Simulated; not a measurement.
KNbO$_{3}$:
```yaml
crystal:
  lattice:
    - [4.02649, 0.00000, 0.00000]
    - [0.00000, 4.02649, 0.00000]
    - [0.00000, 0.00000, 4.02649]
  atoms:
    - { symbol: K, position: [0.00000, 0.00000, 0.00000] }
    - { symbol: Nb, position: [0.50000, 0.50000, 0.50000] }
    - { symbol: O, position: [0.00000, 0.50000, 0.50000] }
    - { symbol: O, position: [0.50000, 0.00000, 0.50000] }
    - { symbol: O, position: [0.50000, 0.50000, 0.00000] }
```

Relaxed with PBE.

**Question.** Give the Bader charges and basin volumes of the independent atoms, PBE (plane waves, PAW).

**Answer.** 

| atom | Bader charge (e) | Bader volume (Å³) |
|---|---|---|
| K1 | +0.82 | 15.9 |
| Nb2 | +2.75 | 9.4 |
| O3 | -1.19 | 13.3 |

Space group Pm-3m (cubic perovskite). This is a known high-temperature phase of the composition, computed here at zero pressure and temperature. Symmetry was held in the PBE relaxation. At this level the phase is dynamically unstable (imaginary phonons). The run is not spin-polarised.

Potentials: the later of the program's two PAW sets.
